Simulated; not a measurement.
# GaAg3 under strains and displacements

These are results of DFT PBEsol, scalar-relativistic, plane waves, PAW, not measurements.

Settings: cutoff 420 eV, Γ-centred mesh 18×18×6 on the computed 4-atom cell, Gaussian smearing of 0.10 eV; no spin polarisation.

Reference cell:

```
Ga Ag
1.0
     2.93787    0.00000    0.00000
    -1.46893    2.54427    0.00000
     0.00000    0.00000    9.11613
Ga Ag
1 3
Direct
  0.66667 0.33333 0.00000
  0.66667 0.33333 0.50000
  0.33333 0.66667 0.24192
  0.33333 0.66667 0.75808
```

Each variant moves atoms of this cell by the vectors given, if any (Å), and then applies a symmetric strain (tensor components, Cartesian axes). The reference cell isn't relaxed at this level. Energies are per atom at zero smearing, counted from the lowest variant. Pressure is positive in compression.

1. strain (xx yy zz yz xz xy, %) 3.61 3.61 0.61 0.00 0.00 0.00; moves: Ag3 (0.000, 0.000, 0.212); Ag4 (0.000, 0.000, -0.212)
2. strain (xx yy zz yz xz xy, %) 0.09 0.09 1.59 0.00 0.00 0.00; moves: Ag3 (0.000, 0.000, -0.042); Ag4 (0.000, 0.000, 0.042)
3. strain (xx yy zz yz xz xy, %) 4.20 4.20 1.20 0.00 0.00 0.00; moves: Ag3 (0.000, 0.000, -0.042); Ag4 (0.000, 0.000, 0.042)
4. strain (xx yy zz yz xz xy, %) 0.15 0.15 3.15 0.00 0.00 0.00; moves: Ga1 (0.000, 0.000, 0.016); Ag2 (0.000, 0.000, -0.048); Ag3 (0.000, 0.000, 0.032)
5. strain (xx yy zz yz xz xy, %) -4.95 -4.95 1.05 0.00 0.00 0.00; moves: Ag3 (0.000, 0.000, -0.042); Ag4 (0.000, 0.000, 0.042)
6. strain (xx yy zz yz xz xy, %) 1.95 1.95 -4.05 0.00 0.00 0.00; moves: Ag3 (0.000, 0.000, 0.042); Ag4 (0.000, 0.000, -0.042)
7. strain (xx yy zz yz xz xy, %) -2.79 -2.79 -4.29 0.00 0.00 0.00; moves: Ag3 (0.000, 0.000, -0.085); Ag4 (0.000, 0.000, 0.085)

| result | ΔE (meV/atom) | P (GPa) | largest force (eV/Å) |
| --- | --- | --- | --- |
| A | 0.0 | -4.75 | 0.21 |
| B | 7.3 | -2.09 | 0.36 |
| C | 10.4 | -5.90 | 0.28 |
| D | 26.2 | 9.37 | 0.62 |
| E | 18.4 | 7.79 | 0.34 |
| F | 65.7 | -9.51 | 0.14 |
| G | 89.8 | -6.04 | 0.86 |

Problem. Which variant gave which result?

Solution. A is 2, B is 6, C is 4, D is 7, E is 5, F is 3, G is 1. The pressure falls as the cell grows: from the smallest volume to the largest the variants are 7, 5, 6, 2, 4, 1, 3.

Cost: 7 timed runs behind this (PBEsol single point; inputs of 4 atoms) took 30 to 43 s of wall time each (median 36 s), on one thread (processor not recorded). The program was a development build.
